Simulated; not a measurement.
Relaxed candidate structures of Bi2Te3:

A. P4/mmm (No. 123), tP5; a = 4.468 Å, b = 4.468 Å, c = 8.312 Å, α = 90.00°, β = 90.00°, γ = 90.00°; Bi 2h (0.500, 0.500, 0.315); Te 2f (0.000, 0.500, 0.000); Te 1b (0.000, 0.000, 0.500)

B. Pc (No. 7), mP10; a = 4.510 Å, b = 9.032 Å, c = 8.761 Å, α = 90.00°, β = 92.08°, γ = 90.00°; Te 2a (0.143, 0.241, 0.471); Te 2a (0.475, 0.594, 0.348); Te 2a (0.538, 0.115, 0.135); Bi 2a (0.933, 0.419, 0.200); Bi 2a (0.923, 0.049, 0.870)

C. R32, hexagonal axes (No. 155), hR5; a = 7.824 Å, b = 7.824 Å, c = 11.708 Å, α = 90.00°, β = 90.00°, γ = 120.00°; Te 9e (0.300, 0.300, 0.500); Bi 6c (0.000, 0.000, 0.331)

D. P4/mbm (No. 127), tP10; a = b = 8.898 Å, c = 4.216 Å, α = β = γ = 90.00°; Te 2a (0.000, 0.000, 0.000); Te 4h (0.138, 0.362, 0.500); Bi 4g (0.310, 0.190, 0.000)

E. R-3m, hexagonal axes (No. 166), hR5; a = 4.477 Å, b = 4.477 Å, c = 29.535 Å, α = 90.00°, β = 90.00°, γ = 120.00°; Bi 6c (0.000, 0.000, 0.197); Te 3a (0.000, 0.000, 0.000); Te 6c (0.000, 0.000, 0.394)

F. Cmmm (No. 65), oS10; a = 7.6896 Å, b = 11.5662 Å, c = 5.1292 Å, α = 90.00°, β = 90.00°, γ = 90.00°; Bi 4g (0.256, 0.000, 0.000); Te 2c (0.000, 0.500, 0.500); Te 4i (0.000, 0.187, 0.000)

### Question
Order them by energy per atom (lowest first) at the level PBE (plane waves to 420 eV, PAW, scalar-relativistic).

### Answer
B (reference), C (+0.03 eV/atom), D (+0.06 eV/atom), E (+0.10 eV/atom), F (+0.12 eV/atom), A (+0.19 eV/atom)

The lowest structure calculated, R-3m, hR5, AFLOW prototype A2B3_hR5_166_c_ac (C33, as in Bi2Te3), is not among these; it lies 0.16 eV/atom below the lowest of them. Probably no minimum, since a slightly shaken restart fell lower: P4/mbm, tP10 (by 0.06 eV/atom, to Pc). Each run could gain symmetry but not lose that of its start, so entries can be saddle points. Only that lowest structure is of the type measured for this composition. A to F are all hypothetical generated cells; E shares its space group but has Bi and Te in a different layer order. Static energies at zero pressure. The runs use different k-meshes, so differences are rounded accordingly. No spin polarisation in the result. Spin-orbit coupling is missing; with elements this heavy it can move band edges by tenths of an eV or more. Gaps of cells over 8 atoms come from the SCF mesh and high-symmetry points alone.
